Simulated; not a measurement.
Input and command of a calculation (plane waves; scalar-relativistic PAW potentials unless the input names others):

```yaml
crystal:
  lattice:
    - [0.0, 6.41489748, 6.41489748]
    - [6.41489748, 0.0, 6.41489748]
    - [6.41489748, 6.41489748, 0.0]
  atoms:
    - { symbol: Zr, position: [0.0, 0.0, 0.0] }
    - { symbol: Be, position: [0.8980176874, 0.3673274375, 0.3673274375] }
    - { symbol: Be, position: [0.3673274375, 0.3673274375, 0.3673274375] }
    - { symbol: Be, position: [0.3673274375, 0.8980176874, 0.3673274375] }
    - { symbol: Be, position: [0.3673274375, 0.3673274375, 0.8980176874] }
    - { symbol: In, position: [0.75, 0.75, 0.75] }
basis:
  ecutwfc: 420
kpoints:
  mp_grid: { grid: [10, 10, 10] }
hamiltonian:
  xc: pbe
scf:
  occupations: { method: gaussian, width: 0.1 }
  max_iter: 80
output:
  forces: true
  eigenvalues: true
  stress: true
```

```bash
dft run input.yaml --threads 1 --pin off --max-ram 2560MiB --backend cpu --events-out ev --progress --plain --runs-dir out
```

Abridged log:
```
Pseudopotentials: kind: paw
Pseudopotential: Zr, paw, valence charge 12, recommended cutoff 420 eV (normal)
Pseudopotential: Be, paw, valence charge 2, recommended cutoff 420 eV (normal)
Pseudopotential: In, paw, valence charge 13, recommended cutoff 420 eV (normal)
Functional definition: PBE
Crystal: 6 atoms, lattice volume = 527.958 Å³
Basis set: ecut = 420 eV, 10369 PW (Γ), exchange–correlation on 128×128×128 points (8 copies of the dense FFT grid, shifted against one another)
Bands: 23, of which v1, the nominal top of the filled ones, is band 17 counted from 1 (16 counted from 0)
Symmetry: 24 space group operations
Space group: F-43m (ITA 216), of the structure as read, at distance tolerance 8.1e-5 Å
k-points: 47 of 1000 (time reversal used)
Initial density: superposition of atomic densities (neutral atoms: chi_scale 0, normalization atom), corrected by the library's trained network
Initial wavefunctions: pseudopotential atomic-orbital guess
Functional: x = pbe(κ = 0.804, μ = 0.21951497), c = pbe(β = 0.06672455)
SCF iter   1: F=—  HF=-10130.228188 eV  |F-HF|=—  |Δ(HF+E_count)|=         —  Δρ=7.99e-3  dr2=2.04e0  ethr=1.77e-3  ⟨swp⟩=6.4  Hψ=5436  notcnv=0
SCF iter   2: F=—  HF=-10130.323576 eV  |F-HF|=—  |Δ(HF+E_count)|=   9.54e-2  Δρ=1.65e-2  dr2=7.78e0  ethr=1.77e-3  ⟨swp⟩=3.4  Hψ=2028  notcnv=0  defer=3  recentre
SCF iter   3: F=—  HF=-10130.095708 eV  |F-HF|=—  |Δ(HF+E_count)|=   2.28e-1  Δρ=4.81e-3  dr2=7.87e-1  ethr=1.77e-3  ⟨swp⟩=2.1  Hψ=1792  notcnv=0
SCF iter   4: F=—  HF=-10130.040209 eV  |F-HF|=—  |Δ(HF+E_count)|=   5.55e-2  Δρ=4.38e-3  dr2=4.65e-1  ethr=1.77e-3  ⟨swp⟩=1.3  Hψ=1408  notcnv=0
SCF iter   5: F=—  HF=-10130.024647 eV  |F-HF|=—  |Δ(HF+E_count)|=   1.56e-2  Δρ=2.17e-3  dr2=8.98e-2  ethr=1.41e-3  ⟨swp⟩=1.3  Hψ=1183  notcnv=0
SCF iter   6: F=—  HF=-10130.024525 eV  |F-HF|=—  |Δ(HF+E_count)|=   1.22e-4  Δρ=1.17e-3  dr2=2.14e-2  ethr=2.72e-4  ⟨swp⟩=2.2  Hψ=1447  notcnv=0
SCF iter   7: F=—  HF=-10130.040935 eV  |F-HF|=—  |Δ(HF+E_count)|=   1.64e-2  Δρ=4.08e-3  dr2=4.28e-1  ethr=6.50e-5  ⟨swp⟩=3.7  Hψ=2330  notcnv=0  defer=1  recentre
SCF iter   8: F=—  HF=-10130.024355 eV  |F-HF|=—  |Δ(HF+E_count)|=   1.66e-2  Δρ=7.16e-4  dr2=5.88e-3  ethr=6.50e-5  ⟨swp⟩=2.1  Hψ=1559  notcnv=0
SCF iter   9: F=—  HF=-10130.025170 eV  |F-HF|=—  |Δ(HF+E_count)|=   8.15e-4  Δρ=1.22e-3  dr2=1.71e-2  ethr=1.78e-5  ⟨swp⟩=1.6  Hψ=1469  notcnv=0  recentre
SCF iter  10: F=—  HF=-10130.024947 eV  |F-HF|=—  |Δ(HF+E_count)|=   2.23e-4  Δρ=4.82e-4  dr2=2.33e-3  ethr=1.78e-5  ⟨swp⟩=1.3  Hψ=1121  notcnv=0
SCF iter  11: F=—  HF=-10130.024989 eV  |F-HF|=—  |Δ(HF+E_count)|=   4.22e-5  Δρ=3.56e-5  dr2=2.36e-5  ethr=7.06e-6  ⟨swp⟩=2.0  Hψ=1212  notcnv=0
SCF iter  12: F=—  HF=-10130.024932 eV  |F-HF|=—  |Δ(HF+E_count)|=   5.72e-5  Δρ=1.71e-5  dr2=7.33e-6  ethr=7.14e-8  ⟨swp⟩=2.4  Hψ=1561  notcnv=0
SCF iter  13: F=—  HF=-10130.024934 eV  |F-HF|=—  |Δ(HF+E_count)|=   1.68e-6  Δρ=9.10e-6  dr2=1.90e-6  ethr=2.22e-8  ⟨swp⟩=2.0  Hψ=1385  notcnv=0
SCF iter  14: F=-10130.024934 eV  HF=-10130.024934 eV  |F-HF|=6.10e-9  |Δ(HF+E_count)|=   2.09e-7  Δρ=1.87e-6  dr2=5.26e-8  ethr=3.03e-10  ⟨swp⟩=8.9  Hψ=5788  notcnv=0
SCF 1 converged in 14 iterations: F = -10130.024934 eV  dr2 = 5.26e-8
SCF converged after 14 iterations
Free energy (F): -10130.024934 eV
Harris-Foulkes:  -10130.024934 eV  (|F-HF|=6.10e-9)
Internal energy: -10129.891265 eV  (E = F + TS)
E sigma→0 (E₀):  -10129.958100 eV
Entropy (-TS):   -0.133669 eV (-22.278 meV/atom)
Fermi energy:    -0.861073 eV
--- Forces (eV/Å), atoms counted from 1 ---
  atom   1  Zr     0.00000000     0.00000000     0.00000000
  atom   2  Be    -0.06450470     0.06450470     0.06450470
  atom   3  Be    -0.06450470    -0.06450470    -0.06450470
  atom   4  Be     0.06450470    -0.06450470     0.06450470
  atom   5  Be     0.06450470     0.06450470    -0.06450470
  atom   6  In     0.00000000     0.00000000     0.00000000
--- Stress (GPa, compression-positive) ---
       -1.177116       0.000000       0.000000
        0.000000      -1.177116       0.000000
        0.000000       0.000000      -1.177116
  P = ⅓ Tr σ = -1.1771 GPa (-11.771 kbar)
```

**Question.** The run was meant for a cell not far from equilibrium. What should be changed?

**Answer.** The fault is a lattice typed in bohr (lattice vectors times 1.890). Setting it back cures it. The run converged all the same, with an energy at zero smearing 3.6 eV/atom above the reference's, pressure -1.18 GPa, largest force 0.112 eV/Å, no gap on the mesh, so convergence alone doesn't show that an input is right. A reference run of the cell with lattice vectors 0.0000 3.3946 3.3946; 3.3946 0.0000 3.3946; 3.3946 3.3946 0.0000 Å and the atoms in their places converged, and the end of its own relaxation has pressure 0.02 GPa, largest force 0.006 eV/Å, no gap on the mesh.

It took 23 s on 1 thread of AMD EPYC 9R45 96-Core Processor (Zen 5), with other jobs on the host, peak memory 0.93 GiB.